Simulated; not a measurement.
# Calculated with an electronic-structure code: CsCd$_{4}$As$_{3}$, settings compared

input.yaml:

```yaml
crystal:
  lattice:
    - [2.339859, 4.052748, 0.0]
    - [-2.339859, 4.052748, 0.0]
    - [0.0, -2.701832, 11.794369]
  atoms:
    - { symbol: Cs, position: [0.5, 0.5, 0.5] }
    - { symbol: Cd, position: [0.09568, 0.09568, 0.28704] }
    - { symbol: Cd, position: [0.90432, 0.90432, 0.71296] }
    - { symbol: Cd, position: [0.29908, 0.29908, 0.89724] }
    - { symbol: Cd, position: [0.70092, 0.70092, 0.10276] }
    - { symbol: As, position: [0.22053, 0.22053, 0.66159] }
    - { symbol: As, position: [0.77947, 0.77947, 0.33841] }
    - { symbol: As, position: [0.0, 0.0, 0.0] }
  symmetry: { tolerance: 0.0003 }
kpoints:
  mp_grid: { grid: [5, 5, 5], shift: [0, 0, 0] }
magnetization:
  spin_polarized: false
scf:
  occupations: { method: fermi_dirac }
hamiltonian:
  pseudopotentials: { kind: paw }
  xc: pbe
basis:
  ecutwfc: 420
output:
  forces: true
  stress: true
  eigenvalues: true
  write_density: true
  write_potential: true
  elf: true
  volumetric_format: npy
```

Run with:

```bash
dft run input.yaml --threads 1 --pin off --max-ram 2560MiB --backend cpu --events-out ev --progress --plain --runs-dir out
```

Origin of the cell: a known structure type with other elements, at an estimated volume, so it need not be a known compound.

The smearing width isn't typed, so it takes its default of 0.1 eV.

Output of this run (shortened):

```
Warning: crystal.lattice misses the space group found at crystal.symmetry.tolerance 3.0e-4 in a digit that the deck types, which is why this is a warning: making the lattice exact moves one o […]
Pseudopotentials: kind: paw
Pseudopotential: Cs, paw, valence charge 9, recommended cutoff 420 eV (normal), Cs.paw
Pseudopotential: Cd, paw, valence charge 20, recommended cutoff 420 eV (normal), Cd.paw
Pseudopotential: As, paw, valence charge 15, recommended cutoff 420 eV (normal), As.paw
Functional definition: PBE
  exchange = pbe_x(kappa = kappa, mu = beta*pi^2/3)
  correlation = pbe_c(beta = beta)
Crystal: 8 atoms, lattice volume = 223.689 Å³
Basis set: ecut = 420 eV, 4359 PW (Γ), exchange–correlation on 64×64×162 points (8 copies of the dense FFT grid, shifted against one another)
Bands: 81, of which v1, the nominal top of the filled ones, is band 67 counted from 1 (66 counted from 0)
Symmetry: 12 space group operations
[… 8 lines left out …]
Initial density: superposition of atomic densities (neutral atoms: chi_scale 0, normalization atom), corrected by the library's trained network
Functional: x = pbe(κ = 0.804, μ = 0.219515), c = pbe(β = 0.066725)
SCF iter   1: F=—  HF=-53258.031945 eV  Δρ=1.56e-3  dr2=2.47e-2  defer=16
SCF iter   2: F=—  HF=-53258.031145 eV  Δρ=1.26e-3  dr2=7.96e-3  defer=31
SCF iter   3: F=—  HF=-53258.029119 eV  Δρ=4.69e-4  dr2=1.28e-3  defer=31
SCF iter   4: F=—  HF=-53258.028861 eV  Δρ=9.47e-5  dr2=1.31e-4  defer=31
SCF iter   5: F=—  HF=-53258.028844 eV  Δρ=3.40e-5  dr2=2.60e-6  defer=31
SCF iter   6: F=—  HF=-53258.028892 eV  Δρ=1.23e-5  dr2=3.75e-7  defer=31
SCF iter   7: F=-53258.028893 eV  HF=-53258.028893 eV  Δρ=2.86e-6  dr2=1.71e-8
SCF 1 converged in 7 iterations: F = -53258.028893 eV  dr2 = 1.71e-8
SCF converged after 7 iterations
Free energy (F): -53258.028893 eV
Harris-Foulkes:  -53258.028893 eV  (|F-HF|=1.59e-8)
Internal energy: -53257.998756 eV  (E = F + TS)
E sigma→0 (E₀):  -53258.013824 eV
Entropy (-TS):   -0.030136 eV (-3.767 meV/atom)
Fermi energy:    9.021702 eV
--- Per-component energies (eV) ---
  E_band       = -2699.800094
  E_kinetic    = 2470.098352
  E_local      = -21550.403925  (includes V_loc(G=0)·N_el)
  E_nonlocal   = -1849.948699
  E_hartree    = 10482.021722
  E_xc         = -1118.366512
  E_vxc        = -1249.919590  (∫ρ·V_xc dr)
  E_paw        = -26904.059913  (= ΣΔE_a)
  E_vpaw       = -1483.667019  (= ΣTr[D̂ρ^β])
  E_aug_tail   = 0.000074  (compensation charges beyond the density's cutoff)
  E_ewald      = -14787.339856
  E_smearing   = -0.030136  (= −TS)
  Σ components = -53258.028893   (vs F -53258.028893, Δ=0.00e0)
--- Forces (eV/Å), atoms counted from 1 ---
  atom   1  Cs     0.000000    -0.000000     0.000000
  atom   2  Cd    -0.000000     0.000000    -0.444376
  atom   3  Cd     0.000000    -0.000000     0.444376
  atom   4  Cd    -0.000000     0.000000     0.013122
  atom   5  Cd     0.000000    -0.000000    -0.013122
  atom   6  As    -0.000000     0.000000     1.241245
  atom   7  As     0.000000    -0.000000    -1.241245
  atom   8  As    -0.000000    -0.000000     0.000000
  max |Σ_I F_I| component: 2.66e-17 eV/Å
--- Stress (GPa, compression-positive) ---
       -0.112796      -0.000000       0.000000
       -0.000000      -0.112796       0.000000
        0.000000       0.000000       0.998359
  P = ⅓ Tr σ = 0.2576 GPa (2.576 kbar)
```

The same input was run again with these changes:

1. `basis.ecutwfc` 420 → "44.1 Ry"
2. `scf.occupations.width` default → 0.01; `scf.n_extra_bands` default → 32
3. `accuracy` default → low; typed moments: none
4. `scf.occupations.method` fermi_dirac → tetrahedron_uncorrected; `scf.mixing.algorithm` default → anderson; `scf.mixing.beta` default → 0.3

| run | end | SCF iterations | P (GPa) | max force component (eV/Å) | moment (μB) | ΔE(σ→0) (meV/atom) |
| --- | --- | --- | --- | --- | --- | --- |
| base | converged | 7 | 0.26 | 1.241 | – | 0 |
| 1 | converged | 7 | 0.26 | 1.242 | – | -1.37 |
| 2 | converged | 7 | 0.23 | 1.232 | – | -0.26 |
| 3 | converged | 7 | 0.26 | 1.241 | – | 0.00 |
| 4 | converged | 12 | 0.24 | 1.236 | – | 0.11 |

Energies are compared only where functional, datasets, charge and starting cell are the same.

Caveats of the base run: the k mesh is coarse if the cell is a metal.

The base run took 15 s on 1 thread of Intel(R) Xeon(R) Platinum 8488C (Sapphire Rapids), with other jobs on the host, peak memory 0.68 GiB, from the program's own first density.
